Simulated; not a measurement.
## MgZn2P2O8 — quadrupolar parameters

The cell is a computed structure from the Materials Project (it need not be an observed phase), atoms as given.

```yaml
crystal:
  lattice:
    - [5.13417, 0.00000, 0.00000]
    - [0.00000, 8.40711, 0.00000]
    - [-4.42750, 0.00000, 7.64996]
  atoms:
    - { symbol: Mg, position: [0.00000, 0.00000, 0.00000] }
    - { symbol: Mg, position: [0.00000, 0.50000, 0.50000] }
    - { symbol: Zn, position: [0.03609, 0.36167, 0.12026] }
    - { symbol: Zn, position: [0.96391, 0.63833, 0.87974] }
    - { symbol: Zn, position: [0.96391, 0.86167, 0.37974] }
    - { symbol: Zn, position: [0.03609, 0.13833, 0.62026] }
    - { symbol: P, position: [0.33720, 0.69182, 0.30092] }
    - { symbol: P, position: [0.66280, 0.30818, 0.69908] }
    - { symbol: P, position: [0.66280, 0.19182, 0.19908] }
    - { symbol: P, position: [0.33720, 0.80818, 0.80092] }
    - { symbol: O, position: [0.68245, 0.69988, 0.37986] }
    - { symbol: O, position: [0.31755, 0.30012, 0.62014] }
    - { symbol: O, position: [0.31755, 0.19988, 0.12014] }
    - { symbol: O, position: [0.68245, 0.80012, 0.87986] }
    - { symbol: O, position: [0.18202, 0.85915, 0.24285] }
    - { symbol: O, position: [0.81798, 0.14085, 0.75715] }
    - { symbol: O, position: [0.81798, 0.35915, 0.25715] }
    - { symbol: O, position: [0.18202, 0.64085, 0.74285] }
    - { symbol: O, position: [0.20657, 0.57911, 0.13844] }
    - { symbol: O, position: [0.79343, 0.42089, 0.86156] }
    - { symbol: O, position: [0.79343, 0.07911, 0.36156] }
    - { symbol: O, position: [0.20657, 0.92089, 0.63844] }
    - { symbol: O, position: [0.25841, 0.62814, 0.43620] }
    - { symbol: O, position: [0.74159, 0.37185, 0.56380] }
    - { symbol: O, position: [0.74159, 0.12815, 0.06380] }
    - { symbol: O, position: [0.25841, 0.87186, 0.93620] }
```

Atom numbers follow the list; atoms alike are taken as one site, whose name carries the number of the first.

Computed with an electronic-structure code: DFT, LDA, plane waves and PAW, scalar-relativistic, 420 eV cutoff, Γ-centred 5×3×3 k-points, Fermi–Dirac smearing 0.02 eV.

V_zz is the principal component of the electric field gradient with the largest magnitude, η = (V_xx − V_yy)/V_zz and C_Q = eQV_zz/h. Directions are in the Cartesian axes of the cell vectors above, for the atom listed; none is given where the gradient is under 0.02 or η is above 0.95.

| site | first atom | first shell | V_zz (10²¹ V/m²) | η | direction of V_zz (x, y, z) |
| --- | --- | --- | --- | --- | --- |
| Mg | 1 | 6 O at 2.00–2.21 Å | -2.00 | 0.21 | 0.78 -0.56 -0.29 |
| Zn | 3 | 5 O at 1.98–2.37 Å | 4.41 | 0.47 | 0.45 0.10 0.89 |
| P | 7 | 4 O at 1.54–1.57 Å | -1.02 | 0.68 | 0.99 0.15 -0.08 |
| O11 | 11 | 1 P at 1.55 Å, 1 Zn at 1.98 Å, 1 Mg at 2.21 Å | 9.70 | 0.68 | 0.94 0.16 0.32 |
| O15 | 15 | 1 P at 1.57 Å, 1 Zn at 2.02 Å, 1 Mg at 2.21 Å | 8.54 | 0.83 | -0.55 0.81 -0.18 |
| O19 | 19 | 1 P at 1.56 Å, 2 Zn at 2.00–2.04 Å | 9.05 | 0.94 | 0.07 0.62 0.78 |
| O23 | 23 | 1 P at 1.54 Å, 1 Mg at 2.00 Å, angle 151°; also 2 Zn at 2.37–3.31 Å | 8.80 | 0.26 | 0.72 0.31 -0.62 |

At O11 V_zz points along its shortest bond, to P (within 9°). 

At this cell the LDA pressure is -9 GPa, so with LDA the cell would shrink if it were relaxed. The largest force is 0.5 eV/Å, so the atoms aren't at the calculated equilibrium and relaxing them would move these values. Where η is near 1 the sign of V_zz means little.

Time and hardware: the run behind this (26 atoms in its input) took 85 s of wall time on one thread of Arm Neoverse V1. Command: `dft run input.yaml --threads 1 --pin off --max-ram 2560MiB --backend cpu --events-out ev --progress --plain --runs-dir out`. The host was shared with other jobs. The program was a development build.
